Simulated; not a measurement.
A starting guess for ZrTa:

```
CELL_PARAMETERS angstrom
      1.75568    -5.33850     0.00000
      1.75568     5.33850     0.00000
      0.00000     0.00000     4.40640
ATOMIC_POSITIONS crystal
  Zr 0.63900 0.36100 0.25000
  Ta 0.91800 0.08200 0.25000
  Zr 0.36100 0.63900 0.75000
  Ta 0.08200 0.91800 0.75000
```

What pressure and largest force component does DFT-PBE with PAW potentials find here?

5.6 GPa and 0.51 eV/Å.

Cell and atoms are relaxed under the start's symmetry. What changes?

The volume grows by 0.5 % and the energy changes by -206 meV/atom; space group Cmcm. Structure at the end of this first relaxation, on a coarse k-mesh:
```
CELL_PARAMETERS angstrom
      1.47644    -5.73769     0.00000
      1.47644     5.73769     0.00000
      0.00000     0.00000     4.89989
ATOMIC_POSITIONS crystal
  Zr 0.67847 0.32153 0.25000
  Ta 0.93535 0.06465 0.25000
  Zr 0.32153 0.67847 0.75000
  Ta 0.06465 0.93535 0.75000
```

The start of the workflow was typed in or built on a structure type; neither database checked (COD, Materials Project) lists it. Its standing as an ambient phase is unchecked. The PBE relaxation kept the symmetry of its start; whether a distortion lowers the energy is not shown. The run is not spin-polarised. Its formation energy is positive at this level, so the cell may be metastable or incomplete. Scalar-relativistic: spin–orbit coupling is off unless named, which matters more the heavier the elements.

Potentials: the earlier of the program's two PAW sets.
